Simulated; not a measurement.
Phonons of a relaxed structure of Be by density-functional perturbation theory (low response-accuracy setting, no LO–TO term) at Γ and zone-boundary points with q components 0 or ½ of the primitive reciprocal vectors. Calculation: r2SCAN (plane waves to 500 eV, PAW, scalar-relativistic). Γ-centred k-mesh 24×24×14, Fermi–Dirac smearing 0.05 eV. The values are rounded to 5 cm⁻¹; in metals and narrow-gap cells they move by 10 % and more with mesh and smearing.

```
Be
1.0
    2.26314     0.00000     0.00000
   -1.13157     1.95994     0.00000
    0.00000     0.00000     3.56314
Be
2
Cartesian
  1.13157   0.65331   0.89079
  0.00000   1.30663   2.67236
```

Space group P6₃/mmc (No. 194), hcp (Mg type).

Problem. Is this structure dynamically stable at those wavevectors?

Solution. No instability shows at these points (nothing beyond 15i cm⁻¹, the threshold used here). Other wavevectors were not sampled, so this does not prove stability.

Problem. Give the phonon wavenumbers.

Solution. 
```json
[
 {"q": "Γ", "wavenumbers (cm⁻¹; i marks imaginary)": "0 (×3), 465 (×2), 715"},
 {"q": "M (½, 0, 0)", "wavenumbers (cm⁻¹; i marks imaginary)": "410, 440, 595, 605, 620, 625"},
 {"q": "A (0, 0, ½)", "wavenumbers (cm⁻¹; i marks imaginary)": "365 (×4), 515 (×2)"},
 {"q": "L (½, 0, ½)", "wavenumbers (cm⁻¹; i marks imaginary)": "505 (×2), 530 (×2), 675 (×2)"}
]
```

No spin polarisation in the result.
